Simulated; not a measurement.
Monolayer ZrN4Si2 (MA2Z4 (octahedral core, outer Z over the far inner Z)-type, P-3m1 in the vacuum cell, 7 atoms) under equal strain ε along x and y, atoms relaxed, DFT-r²SCAN+D4 with PAW potentials. Strained cells keep size and symmetry, so buckling is not allowed; words on stability below refer to the unstrained layer.

```csv
ε (%),tension xx (N/m),gap on the k-mesh (eV)
-4,-27.88,0.75
-2,?,?
0,-0.01,1.38
2,10.78,1.59
4,19.68,1.72
```

Fit the shown tensions and predict the withheld one.

A parabola gives σ = -0.04 + 594.2ε + (-2539)ε² N/m, whose slope estimates C11 + C12. At ε = -0.02 that is -12.94 N/m. The run itself gave -12.84 N/m.

Do the same for the gap, with a straight line.

E_g = 1.30 + (12.40)ε eV gives 1.05 eV. The run gave 1.10 eV.

The layer was typed in or built on a layer type; whether it exists free-standing was not checked. Symmetry was held in the r²SCAN+D4 relaxation; whether a distortion lowers the energy is not shown. No spin polarisation was allowed. Scalar-relativistic: spin–orbit coupling is off unless named, which matters more the heavier the elements.

Potentials: the later of the program's two PAW sets.
